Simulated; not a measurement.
Al2Au (MoSi2 or CaC2 type), relaxed with PBEsol (plane waves, PAW): a = 3.6156 Å, b = 3.6156 Å, c = 7.6641 Å, α = 90.00°, β = 90.00°, γ = 90.00°.

```
Item                  Result
--------------------  ------
ΔH_f (eV/atom)         -0.21
B₀ by P(V) fit (GPa)     101
```

Task: The same phase is relaxed and computed with r²SCAN in the same code. What are the cell and these values now?

Result: a = 3.6364 Å, b = 3.6364 Å, c = 7.6544 Å, α = 90.00°, β = 90.00°, γ = 90.00°.

ΔH_f (eV/atom): -0.18
B₀ by P(V) fit (GPa): 95.9

Constructed cells (a structure type filled with these elements, in neither database checked): Al2Au, MoSi2 or CaC2 type. All cells were relaxed under the symmetry of their starts (and spin orders); stability against distortions was not tested throughout. Scalar-relativistic: spin–orbit coupling is off unless named, which matters more the heavier the elements.

Potentials: the earlier of the program's two PAW sets. The files were generated under PBE; for other functionals the program regenerates the frozen cores, and for LDA and PBEsol the local potential too.

The program is a plane-wave DFT code.

Formation energies count from the lowest solids of the elements computed at the same level, not from gases.
